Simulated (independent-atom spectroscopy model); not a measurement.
Electron backscattering and penetration of LiTcH₆O₇

Material: LiTcH₆O₇, density 2.36 g/cm³ (from a DFT-relaxed cell). Monte Carlo simulation with 6000 electron tracks, free-atom Dirac elastic cross sections and the Joy-Luo stopping power; no straggling, secondaries or channelling.

Beam tilt 70° from the normal.

```tsv
beam (keV)	backscatter coefficient	mean exit energy / beam energy	depth holding 99 % of tracks (nm)	median deposition depth (nm)	radius holding 90 % of exits (nm)
2	0.46	0.71	68	14	53
20	0.52	0.78	3100	740	2200
25	0.52	0.79	4500	1100	3100
```

Run: 0.58 s of CPU time on 1 thread of Intel(R) Xeon(R) Processor @ 2.60GHz (shared host), peak memory 0.87 GiB.
